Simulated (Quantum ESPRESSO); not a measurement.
```yaml
crystal:
  lattice:
    - [5.81856, 0.00000, 0.00000]
    - [-2.90928, 5.03902, 0.00000]
    - [0.00000, 0.00000, 4.74975]
  atoms:
    - { symbol: Rb, position: [0.33333, 0.66667, 0.69847] }
    - { symbol: Rb, position: [0.66667, 0.33333, 0.30153] }
    - { symbol: Ge, position: [0.00000, 0.00000, 0.00000] }
    - { symbol: F, position: [0.85083, 0.14917, 0.77729] }
    - { symbol: F, position: [0.14917, 0.85083, 0.22271] }
    - { symbol: F, position: [0.85083, 0.70165, 0.77729] }
    - { symbol: F, position: [0.14917, 0.29835, 0.22271] }
    - { symbol: F, position: [0.29835, 0.14917, 0.77729] }
    - { symbol: F, position: [0.70165, 0.85083, 0.22271] }
```
The cell was made here from a computed Materials Project entry: F4 and its equivalents moved by 0.04 Å along (-0.04, 0.02, -1.00), space group kept. The parent is Rb2GeF6 in P-3m1; whether this form has been observed was not checked. Stability against distortions was not tested.

A lattice sum over point charges, one formal value an element (Rb +1, Ge +4, F -1), with no Sternheimer factor, costs far less than a self-consistent run. Taken along the main axis of each site's self-consistent tensor, it gives:

```
site                        V along that axis, point charges (a.u.)
--------------------------  ---------------------------------------
Rb (atoms 1, 2)                                              -0.004
Ge (atom 3)                                                  -0.006
F (atoms 4, 5, 6, 7, 8, 9)                                    0.165
```

Q: How do the values of the PAW reconstruction of the field gradient on a scalar-relativistic PBE ground state (a modified build of Quantum ESPRESSO, JTH datasets) compare?

A: 
```json
[
 {"site": "Rb", "Vzz, PAW (a.u.)": "0.147", "PAW over point charges": "-41"},
 {"site": "Ge", "Vzz, PAW (a.u.)": "0.023", "PAW over point charges": "-3.8"},
 {"site": "F", "Vzz, PAW (a.u.)": "1.480", "PAW over point charges": "9.0"}
]
```
Along that axis the sign differs on Rb, Ge.  Cores are frozen. Against all-electron runs on small test molecules, this scheme's |Vzz| missed by −6 to +4 % (−29 % in KF) on F. Rb, Ge had no test against all-electron runs.
